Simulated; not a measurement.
Starting cell, Sn (beta-Sn type, space group I4_1/amd):

```
CELL_PARAMETERS angstrom
     -2.91656     2.91656     1.57902
      2.91656    -2.91656     1.57902
      2.91656     2.91656    -1.57902
ATOMIC_POSITIONS crystal
  Sn 0.75000 0.25000 0.50000
  Sn 0.00000 0.00000 0.00000
```

Two-dimensional scan of atom 1 (Sn, nearest neighbour Sn at 3.022 Å; its periodic images, 3.158 Å or more away, move with it): u runs along (1.000, 0.000, 0.000), v along (0.000, 1.000, 0.000) (Cartesian). Cell and other atoms are fixed.

The numbers are results of PBEsol (plane waves to 420 eV, PAW, scalar-relativistic), not measurements. k mesh 13×13×13 (Γ-centred), Fermi-Dirac smearing 0.05 eV. Stress and pressure are positive under compression. With partly filled bands, energies and forces of such displacements shift with the k mesh and the smearing. Sn was relaxed with its symmetry unable to fall. The PAW data are the program's earlier set.

```tsv
P (GPa)	u = -0.760	u = -0.380	u = 0.000	u = 0.380	u = 0.760
v = -0.760	22.6	17.7	17.1	17.7	22.6
v = -0.380	17.7	[?]	[?]	[?]	17.7
v = 0.000	17.1	[?]	0.0	[?]	17.1
v = 0.380	17.7	[?]	[?]	[?]	17.7
v = 0.760	22.6	17.7	17.1	17.7	22.6
```

### Question
Complete the blanks.

### Answer

- v = -0.380, u = -0.380: 6.2
- v = -0.380, u = 0.000: 3.5
- v = -0.380, u = 0.380: 6.2
- v = 0.000, u = -0.380: 3.5
- v = 0.000, u = 0.380: 3.5
- v = 0.380, u = -0.380: 6.2
- v = 0.380, u = 0.000: 3.5
- v = 0.380, u = 0.380: 6.2

(A displaced cell: forces are minus the slopes of the energy, force constants its curvatures, and phonons follow from these.)
